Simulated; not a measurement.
Sr$_{3}$AsN (anti-perovskite, Pm-3m), DFT-PBEsol with PAW potentials, all energies at zero smearing, with the estimated change up to a 700 eV cutoff added, with one set of potentials and settings (totals compare only within such a set). Cell of 5 atoms (3 Sr, 1 As, 1 N): -15672.808 eV.

```json
[
 {"element": "Sr", "reference phase": "Fm-3m, 1 atoms in the cell", "E (eV/atom)": "-3492.2134"},
 {"element": "As", "reference phase": "R-3m, 2 atoms in the cell", "E (eV/atom)": "-4813.0241"},
 {"element": "N", "reference phase": "P2_13, 8 atoms in the cell", "E (eV/atom)": "-378.4882"}
]
```

Formation energy per atom, worked out: (-15672.808 − 3×(-3492.2134) − 1×(-4813.0241) − 1×(-378.4882))/5 = -0.931 eV/atom (-90 kJ per mol of atoms), at 0 K, without zero-point energy or fitted corrections.

The workflow started from a Materials Project entry (that database holds measured and hypothetical structures alike); the Crystallography Open Database copy checked does not list it. Whether it is the stable phase at ambient conditions was not checked. The PBEsol relaxation kept the symmetry of its start; whether a distortion lowers the energy is not shown. The references are the lowest solids computed at this level, not always the standard phases (solids in place of the gases).

Potentials: the later of the program's two PAW sets.
